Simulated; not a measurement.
How far is this SnTe3 from the hull?

Level of theory: DFT PBE, scalar-relativistic, plane waves, PAW. All cells share a 420 eV cutoff and Γ-centred k meshes spaced at most about 0.3 Å⁻¹ (about 0.25 or finer for metals, 2π included). No spin polarisation.

The zero of energy is the elements' standard structures at the same level; no fitted shifts are applied. The references include grey tin.

All energies are static (0 K, no zero-point motion). These runs have no spin–orbit coupling, which can matter for Te. The reference form of Te is held partly by dispersion forces, which this level lacks.

The competitors are the elements and 3 reference phases of this chemical system (from databases or known types: Sn3Te, SnTe, SnTe3), relaxed at the same level; other known phases may be missing.

The candidate was reached from: random cell.

```
Sn Te
1.0
     0.00000    3.86122    3.86122
     3.86122    0.00000    3.86122
     3.86122    3.86122    0.00000
Sn Te
1 3
Direct
  0.00000 0.00000 0.00000
  0.25000 0.25000 0.25000
  0.75000 0.75000 0.75000
  0.50000 0.50000 0.50000
```

Problem. Where does it stand against these competitors?

Solution. Not stable. Its formation energy is 0.162 eV/atom. The lowest competing mixture at this composition is this:

| phase | space group | source | share of atoms | ΔE_f (eV/atom) |
| --- | --- | --- | --- | --- |
| Te | - | element | 0.5000 | 0.000 |
| SnTe | Fm-3m (No. 225) | Materials Project | 0.5000 | -0.288 |

The mixture lies at -0.144 eV/atom, and the candidate lies 0.31 eV/atom above it. The same end was reached from a Materials Project cell. A listed cell this far over the hull points to a high-pressure or hypothetical entry, or to an error of the functional. It has the BiF3 (D0_3) type.
